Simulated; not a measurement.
Input:

NiGe (MnP type, space group Pnma)

```cif
data_Ge4Ni4
_chemical_formula_sum 'Ni4 Ge4'
_space_group_name_H-M_alt 'P 1'
_space_group_IT_number 1
_cell_length_a 5.40742
_cell_length_b 3.47344
_cell_length_c 5.84671
_cell_angle_alpha 90.000
_cell_angle_beta 90.000
_cell_angle_gamma 90.000
loop_
_space_group_symop_operation_xyz
  'x, y, z'
loop_
_atom_site_label
_atom_site_type_symbol
_atom_site_fract_x
_atom_site_fract_y
_atom_site_fract_z
_atom_site_occupancy
Ni1 Ni 0.50562 0.25000 0.69027 1
Ni2 Ni 0.00562 0.25000 0.80973 1
Ni3 Ni 0.49438 0.75000 0.30973 1
Ni4 Ni 0.99438 0.75000 0.19027 1
Ge1 Ge 0.68992 0.25000 0.08694 1
Ge2 Ge 0.18992 0.25000 0.41306 1
Ge3 Ge 0.31008 0.75000 0.91306 1
Ge4 Ge 0.81008 0.75000 0.58694 1
```

E(V) scan at fixed shape, V₀ the volume above. The atoms relax within the cell's symmetry.

The numbers are results of PBE (plane waves to 420 eV, PAW, scalar-relativistic), not measurements. k mesh 9×13×8 (Γ-centred), Fermi-Dirac smearing 0.05 eV. The energy includes the smearing's −TS. Compression counts positive. With the shape held, the modulus is that of even scaling; a crystal free to change shape is softer. NiGe is run without spin polarisation. NiGe was relaxed with its symmetry unable to fall. Relaxed NiGe has the space group of a phase filed in the COD or a table of measured cells, and wasn't matched to it further. The zero of ΔE is the relaxed starting cell.

The scan covers V/V₀ from 0.840 to 1.160 in 11 points.

### Question
What is ΔE at V/V₀ = 1.160?

### Answer
110 meV/atom.

### Question
What is ΔE at V/V₀ = 0.840?

### Answer
208 meV/atom.

### Question
What pressure does the cell carry at V/V₀ = 0.840?

### Answer
36.0 GPa.

(A scan under strain: stresses follow from slopes of the energy per volume, elastic moduli from its curvatures.)
